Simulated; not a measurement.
A comparison from first-principles data. For a tunnel junction or a leaky gate film, the slowest evanescent state at the electrodes' Fermi level sets the resistance.

sapphire serves as the reference. The Fermi level is put at mid-gap. Of the planes computed for each crystal, the one with the slowest decay is listed. Wanted: the thickness for 4 decades of attenuation, and how many decades a 1.5 nm film gains over the reference.

Methods, by column (unnamed code with an older set of its potentials): plane, in the conventional cell (hexagonal axes for sapphire and ScCuO2), gap, decay constant k, slowest state: r²SCAN, complex band structure, on cells taken as filed or relaxed beforehand.

Whether these are the forms stable at ambient conditions was not checked: Cu3VS4 (P-43m, cP8); ScCuO2 (R-3m, hR4); SrCuSeF (P4/nmm, tP8). Run without spin polarisation: Cu3VS4 (P-43m, cP8). Cells under pressure at the level used (negative: too large): sapphire −7 GPa, SrCuSeF (P4/nmm, tP8) −2 GPa. Spin–orbit coupling is left out unless named; no shift is given for SrCuSeF (P4/nmm, tP8).

| crystal | plane, in the conventional cell | gap on the mesh (eV) | k at mid-gap (1/Å) | planes computed | slowest state |
|---|---|---|---|---|---|
| Cu3VS4 (P-43m, cP8) | (110) | 1.19 | 0.251 | 2 | off Γ |
| ScCuO2 (R-3m, hR4) | (110) | 2.46 | 0.273 | 2 | off Γ |
| sapphire (α-Al2O3), reference | (100) | 6.76 | 0.394 | 1 | at Γ |
| SrCuSeF (P4/nmm, tP8) | (100) | 1.65 | 0.160 | 2 | at Γ |

Model: decades per nm = 2k × 10 Å/ln 10 = 8.686 k; thickness = 4/(decades per nm); extra decades of a 1.5 nm film = 1.5 × (row − reference).

Work out decades per nm, thickness and decades beyond the reference for Cu3VS4 (P-43m, cP8).


1. decades per nm: 8.686 × 0.251 = 2.180
2. thickness: 4/2.180 = 1.83 nm
3. decades beyond the reference: 1.5 × (2.180 − 3.422) = −1.9

Which order results for decades per nm (highest first)?

The same steps for every row:

| crystal | decades per nm | thickness (nm) | decades beyond the reference |
|---|---|---|---|
| Cu3VS4 (P-43m, cP8) | 2.180 | 1.83 | −1.9 |
| ScCuO2 (R-3m, hR4) | 2.371 | 1.69 | −1.6 |
| sapphire (α-Al2O3), reference | 3.422 | 1.17 | 0.0 |
| SrCuSeF (P4/nmm, tP8) | 1.390 | 2.88 | −3.0 |

By decades per nm (highest first): sapphire (3.422 ± 0.21), ScCuO2 (R-3m, hR4) (2.371 ± 0.14) ≈ Cu3VS4 (P-43m, cP8) (2.180 ± 0.13), SrCuSeF (P4/nmm, tP8) (1.390 ± 0.083). The ± follows from allowances picked for this note (decay constant k 6 %), carried to first order and added in quadrature; ≈ joins neighbours closer than their two ± added in quadrature. At the edge of that rule, so that a last digit could turn the call: Cu3VS4 (P-43m, cP8) and ScCuO2 (R-3m, hR4). On this figure 0 of 3 candidates do clearly better than the reference.

The gaps are the functional's own, as a rule smaller than measured ones, and k shrinks with them; planes not computed could decay more slowly; interface matching and symmetry filtering by the electrodes are not included. Where several phases of a formula are at hand, those over 0.1 eV/atom above the lowest were not drawn (by r²SCAN where it compared them, else by the largest value; a layered or molecular lowest phase counts only with a dispersion term); other phases could lie lower still. Crystals of Pb, Bi, Tl or Hg, those whose gap spin–orbit coupling moves by over 0.3 eV, and those of Te, I or Sb with no such test at hand were not drawn. Rows were sampled with a lean to familiar crystals, related or not, whatever their agreement with measurement; tables with many equal figures were not kept. Limits of the draw: gap over 1 eV, no van der Waals layered crystals (ScCuO2 and SrCuSeF are built of layers, but bonded ones), primitive or conventional cells alone; no unfamiliar magnets, and cubic perovskites only if shown or known to be stable. As a rule kept out of such tables: 4f compounds, open-shell compounds run without a Hubbard term, cells found unstable in the tests at hand, cells close to a higher symmetry, and runs set to a pressure or over 12 % in volume from the crystal's fullest run.
